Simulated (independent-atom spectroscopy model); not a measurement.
## X-ray fluorescence of Zn₇Tc

Material: Zn₇Tc, density 8.272 g/cm³ (from a DFT-relaxed cell). Calculated with the Sherman equation for a thick sample under monochromatic light: primary fluorescence only, ideal detector. Only a fixed set of main lines is modelled (Kα, Kβ; from Sc Lℓ, Lη, Lα, Lβ1-4,6,15, Lγ1-3; from Gd Mα and Mβ, which are rough), and Siegbahn partners within 80 eV are merged at their weighted mean. Lines under 1 keV or 0.3 % are left out.

Conditions: 20.216 keV photons, incidence 45°, take-off 45° from the surface.

```
energy (keV)  assignment  relative intensity  depth (μm)
       8.631    Zn Kα1,2               100.0         8.9
       9.572    Zn Kβ1,3                16.4          11
```

The depth is the 1/e sampling depth of each line in this geometry.

No peak is listed for Tc: its lines are not excited, lie outside the range or fall under the cut.
